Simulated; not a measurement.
An input:

Input:
```yaml
crystal:
  lattice:
    - [0.0, 1.7857693197, 1.7857693197]
    - [1.7857693197, 0.0, 1.7857693197]
    - [1.7857693197, 1.7857693197, 0.0]
  atoms:
    - { symbol: C, position: [0.0, 0.0, 0.0] }
    - { symbol: C, position: [0.25, 0.25, 0.25] }
kpoints:
  mp_grid: { grid: [13, 13, 13] }
basis: { xc_grid: 2 }
hamiltonian:
  xc: pbe
  pseudopotentials: { kind: paw }
scf:
  occupations: { method: gaussian, width: 0.01 }
relax:
  f_tol: 0.01
  max_steps: 60
  cell: { stress_tol: 0.03 }
output: { eigenvalues: true }
```

### Question
How many symmetry operations and irreducible k-points will the run report?

### Answer
48 operations, 84 of 2197 k-points.

### Question
With a cutoff of 420 eV, how many plane waves at Γ?

### Answer
229.

It took about 3 core-seconds (a rough figure) on shared server cores.

Space group Fd-3m (diamond). The PBE relaxation kept the symmetry of its start.

Potentials: the later of the program's two PAW sets.

The program is a plane-wave DFT code.
